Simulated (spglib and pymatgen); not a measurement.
Space group P6₃/mmc (No. 194); a = b = 3.111 Å, c = 13.563 Å, α = β = 90.00°, γ = 120.00°

| atom | site | symmetry | x | y | z |
|---|---|---|---|---|---|
| Ta | 4f | 3m. | 0.6667 | 0.3333 | 0.0906 |
| Ga | 2c | -6m2 | 0.3333 | 0.6667 | 0.2500 |
| C | 2a | -3m. | 0.0000 | 0.0000 | 0.0000 |

**Question.** What layers does a cut along (101) meet, and what is the surface unit cell?

**Answer.** Surface mesh 3.111 Å × 13.916 Å, angle 96.4°, area 43.03 Å². The stacking repeats (up to a lateral shift) every 2.643 Å. Layers (atoms within 0.1 Å grouped), per mesh:

```json
[
 {"layer": "1", "height (Å)": "0.00", "atoms": "Ta", "gap to next (Å)": "0.44"},
 {"layer": "2", "height (Å)": "0.44", "atoms": "Ta", "gap to next (Å)": "0.20"},
 {"layer": "3", "height (Å)": "0.64", "atoms": "C", "gap to next (Å)": "0.20"},
 {"layer": "4", "height (Å)": "0.84", "atoms": "Ta", "gap to next (Å)": "0.44"},
 {"layer": "5", "height (Å)": "1.28", "atoms": "Ta", "gap to next (Å)": "0.46"},
 {"layer": "6", "height (Å)": "1.74", "atoms": "Ga", "gap to next (Å)": "0.22"},
 {"layer": "7", "height (Å)": "1.96", "atoms": "C", "gap to next (Å)": "0.22"},
 {"layer": "8", "height (Å)": "2.18", "atoms": "Ga", "gap to next (Å)": "0.46"}
]
```

Coordinates from mp-1025427 of the Materials Project (computed, not measured). By spglib and pymatgen, symprec 0.01 Å.
